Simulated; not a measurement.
## Is this WF₃ stable against decomposition?

Computed with DFT PBE, scalar-relativistic, plane waves, PAW. All cells share a 420 eV cutoff and Γ-centred k meshes spaced at most about 0.3 Å⁻¹ (about 0.25 or finer for metals, 2π included). Spin is collinear in cells that carry moments; the others ran without spin or lost their moments.

Energies over the elements count from the elements' standard structures at the same level (F₂ as a molecule), with no fitted energy shifts.

These are static total energies at zero pressure. Weakly bound directions are ill-defined at this level, which has no dispersion term (WF6 Pnma). These runs have no spin–orbit coupling, which can matter for W. Another magnetic order may lie lower.

The competitors are the elements and 3 reference phases of this chemical system (from databases or known types: WF2, WF4, WF6), relaxed at the same level; other known phases may be missing.

The candidate was reached from: PrMg3 type (Fm-3m).

```
W F
1.0
     0.00000    2.73970    2.73970
     2.73970    0.00000    2.73970
     2.73970    2.73970    0.00000
W F
1 3
Direct
  0.00000 0.00000 0.00000
  0.50000 0.50000 0.50000
  0.75000 0.75000 0.75000
  0.25000 0.25000 0.25000
```

Q: Is it stable, and against what?

A: Not stable. Its formation energy is -0.886 eV/atom. The lowest competing mixture at this composition is this:

```json
{"phase": "W", "space group": "-", "source": "element", "share of atoms": "0.1250", "ΔE_f (eV/atom)": "0.000"}
{"phase": "WF6", "space group": "Pnma (No. 62)", "source": "Materials Project", "share of atoms": "0.8750", "ΔE_f (eV/atom)": "-2.724"}
```

The mixture lies at -2.384 eV/atom, and the candidate lies 1.50 eV/atom above it. The candidate matches no cell in the subsets of the Crystallography Open Database and the Materials Project at hand. A phase this far over the hull is unlikely to be made. It has the BiF3 (D0_3) type. It carries parallel moments up to 2.0 μB.
